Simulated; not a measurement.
**Notes on LuAs**

```xyz
2
Lattice="0.0000 2.8750 2.8750 2.8750 0.0000 2.8750 2.8750 2.8750 0.0000" Properties=species:S:1:pos:R:3 pbc="T T T"
As    2.8750    2.8750    2.8750
Lu    0.0000    0.0000    0.0000
```

Method: PBE, no spin polarisation; PAW, plane waves to 420 eV, 10×10×10 Γ-centred mesh, fermi-dirac occupations (width 0.1 eV), atoms fixed.

Task: What is the formation energy?

Result: -1.43 eV an atom against the elements' usual phases (free molecules for gases, crystals otherwise, with no correction for O₂ or N₂), so it is bound against them; other compounds may still compete. Relaxing would lower it.

Task: What does the stress say?

Result: The pressure is -2.1 GPa (compression positive), so with the atoms held at these fractions the cell would first shrink.

Task: Give the Bader charges.

Result: Bader charges in e: Lu +1.70, As -1.70. In the mean Lu gives up most and As takes most.

Task: Is there a gap?

Result: It is a metal, with about 0.17 states/eV a cell as the mean within 0.25 eV of the Fermi level, mostly Lu d (51 %) and As p (46 %).

Origin: a known structure type with other elements, at an estimated volume, so it need not be a known compound.

Run time: the run behind this (2 atoms in its input) took 11 s of wall time on one thread (processor not recorded). The program was a development build.
